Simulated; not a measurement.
Given:

Starting cell, SnTe (rock salt):

```xyz
2
Lattice="0.0000 3.2046 3.2046 3.2046 0.0000 3.2046 3.2046 3.2046 0.0000" Properties=species:S:1:pos:R:3 pbc="T T T"
Te     0.0000     0.0000     0.0000
Sn     3.2046     3.2046     3.2046
```

The atoms are displaced by Q × the pattern below (from a DFPT mode at Γ, largest move 1; Q in Å), at fixed cell. It is one choice among 3 degenerate patterns.

```csv
atom,x,y,z
Te1,0.000,0.000,-0.930
Sn2,0.000,0.000,1.000
```

These are PBE (plane waves to 420 eV, PAW, scalar-relativistic) values and carry that method's errors. k mesh 13×13×13 (Γ-centred), Fermi-Dirac smearing 0.05 eV. The energy includes the smearing's −TS. SnTe was relaxed with its symmetry unable to fall. Spin-orbit coupling is left out, though Te is heavy. ΔE is measured from the undisplaced structure.

The scan covers Q from -0.110 to 0.110 Å in 13 points.

Is the energy the same for equal positive and negative displacements?

Even: the same for both signs.

Which space group does the distorted structure have?

I4mm (No. 107), lowered from Fm-3m.

What is the energy change at Q = 0.110 Å?

4.7 meV/cell.

What harmonic wavenumber does the curvature at Q = 0 give?

29i cm⁻¹.

(For displaced atoms, the force is minus the slope of the energy, and its curvature is a force constant, which sets phonon frequencies.)
